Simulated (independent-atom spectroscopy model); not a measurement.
**X-ray reflectivity of ZnO / Si**

Calculated: specular X-ray reflectivity by Parratt recursion with Névot-Croce roughness and Henke factors; no beam divergence or background; θ is the grazing angle of incidence, not 2θ. Photon energy 10000 eV; layers from the top.

```
layer  density (g/cm³)  thickness (nm)  roughness of its top (nm)
  ZnO              5.3            2.51                       0.24
   Si             2.33       substrate                       0.81
```

(θ (°), log₁₀ R): (0.100, -0.04), (0.150, -0.07), (0.200, -0.71), (0.250, -1.16), (0.300, -1.44), (0.350, -1.65), (0.400, -1.83), (0.450, -2.00), (0.500, -2.15), (0.550, -2.30), (0.600, -2.44), (0.650, -2.58), (0.700, -2.72), (0.750, -2.86), (0.800, -3.00), (0.850, -3.14), (0.900, -3.28), (0.950, -3.42), (1.000, -3.56), (1.050, -3.69), (1.100, -3.82), (1.150, -3.94), (1.200, -4.05), (1.250, -4.15), (1.300, -4.24), (1.350, -4.32), (1.400, -4.40), (1.450, -4.46), (1.500, -4.53), (1.550, -4.58), (1.600, -4.64), (1.650, -4.70), (1.700, -4.75), (1.750, -4.81), (1.800, -4.87), (1.850, -4.93), (1.900, -4.99), (1.950, -5.04), (2.000, -5.10), (2.050, -5.16), (2.100, -5.22), (2.150, -5.28), (2.200, -5.34), (2.250, -5.40), (2.300, -5.45), (2.350, -5.51), (2.400, -5.57), (2.450, -5.62), (2.500, -5.68), (2.550, -5.73)

The reflectivity stays below one half from 0.2° on. Away from its ends the grid shows no minima deeper than 0.02 in log₁₀ R, and log₁₀ R is -5.7 at 2.55°.
